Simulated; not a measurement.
C:
Space group P6₂22 (No. 180); a = 2.606 Å, b = 2.606 Å, c = 2.801 Å, α = 90.00°, β = 90.00°, γ = 120.00°

```
atom  site  symmetry       x       y       z
----  ----  --------  ------  ------  ------
C       3c       222  0.5000  0.0000  0.0000
```

Relaxed at zero pressure with PBE (plane waves, PAW).

Task: The volume is lowered by 9 % and shape and atoms relax at that volume. What pressure results, and how do the axes share the change?

Result: 48.2 GPa; a -3.1 %, b -3.1 %, c -3.2 %; the energy rises by 69 meV/atom.

Task: The gap sampled on the k-mesh is 1.94 eV before. And after?

Result: 1.75 eV.

Task: Give the new structure.

Result: 
Space group P6₂22 (No. 180); a = 2.526 Å, b = 2.526 Å, c = 2.712 Å, α = 90.00°, β = 90.00°, γ = 120.00°

```json
[
 {"atom": "C", "site": "3c", "symmetry": "222", "x": "0.5000", "y": "0.0000", "z": "0.0000"}
]
```

The phase is kept; no other phase was compared at this pressure.

Space group P6_222. The start of the workflow was typed in or built on a structure type; neither database checked (COD, Materials Project) lists it. It is not the phase usual at ambient conditions (space group No. 194, 227). Symmetry was held in the PBE relaxation; its stability against distortions is not shown here.

Potentials: the earlier of the program's two PAW sets.
